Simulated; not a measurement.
## MgCl2O8 under strain — 17O NMR of the central transition

Cell: an entry of the Crystallography Open Database (COD), relaxed with PBE at fixed cell and then changed (x and y compressed by 2 %).

```
Mg Cl O
1.0
     4.75991    0.00000    0.00000
     0.00000    8.24885    0.00000
    -3.71350    0.00000    6.90113
Mg Cl O
2 4 16
Direct
  0.00000 0.00000 0.00000
  0.00000 0.50000 0.50000
  0.30882 0.33098 0.24780
  0.69118 0.83098 0.25220
  0.69118 0.66902 0.75220
  0.30882 0.16902 0.74780
  0.27930 0.15936 0.21347
  0.72070 0.65936 0.28653
  0.72070 0.84064 0.78653
  0.27930 0.34064 0.71347
  0.05429 0.38095 0.28616
  0.94571 0.88095 0.21384
  0.94571 0.61905 0.71384
  0.05429 0.11905 0.78616
  0.60950 0.35595 0.42670
  0.39050 0.85595 0.07330
  0.39050 0.64405 0.57330
  0.60950 0.14405 0.92670
  0.29670 0.41438 0.08697
  0.70330 0.91438 0.41303
  0.70330 0.58562 0.91303
  0.29670 0.08562 0.58697
```

Atom numbers follow the list; atoms alike are taken as one site, whose name carries the number of the first.

Level of theory: DFT, PBE, plane waves and PAW, scalar-relativistic, 420 eV cutoff, Γ-centred 5×3×3 k-points, Fermi–Dirac smearing 0.02 eV.

17O has I = 5/2 and Q = -25.58 mb (Pyykkö 2018); at 11.7 T its Larmor frequency is ν₀ = 67.6 MHz. Only the quadrupole interaction is simulated: positions count from each site's isotropic chemical shift, and shift anisotropy, dipolar and J coupling are left out.

(1) What does the 17O spectrum (static powder) show for each site?

## Answers

(1) 

| site | first shell | C_Q (MHz) | η | P_Q (MHz) | δ_QIS (ppm) | breadth (kHz) |
| --- | --- | --- | --- | --- | --- | --- |
| O7 | 1 Cl at 1.44 Å, 1 Mg at 2.05 Å, angle 139° | -11.6 | 0.09 | 11.6 | -177 | 66.8 |
| O11 | 1 Cl at 1.44 Å, 1 Mg at 2.06 Å, angle 138° | -11.6 | 0.08 | 11.6 | -177 | 66.8 |
| O15 | 1 Cl at 1.47 Å, 1 Mg at 2.05 Å, angle 134° | -12.2 | 0.07 | 12.2 | -195 | 72.5 |
| O19 | 1 Cl at 1.41 Å | -11.0 | 0.06 | 11.0 | -159 | 58.7 |

δ_QIS = −(ν_Q²/30ν₀²)[I(I+1) − 3/4](1 + η²/3) × 10⁶ ppm with ν_Q = 3|C_Q|/[2I(2I−1)]; it falls as 1/B₀² in ppm, and the breadth as 1/B₀ in kHz.

At O7, O11 and O15 V_zz points along the shorter of its two bonds, to Cl (within 3°) in each case. At O19 V_zz points along its bond to Cl (within 2°).

At this changed cell the PBE pressure is 9 GPa. The atoms aren't relaxed in the changed cell (largest force 1.3 eV/Å).

Run time: the run behind this (22 atoms in its input) took 39 s of wall time on 2 threads of Arm Neoverse N1, with a peak memory of 0.77 GiB. The command was `dft run input.yaml --threads 2 --pin off --max-ram 5120MiB --backend cpu --events-out ev --progress --plain --runs-dir out`. The host was shared with other jobs. The program was a development build.
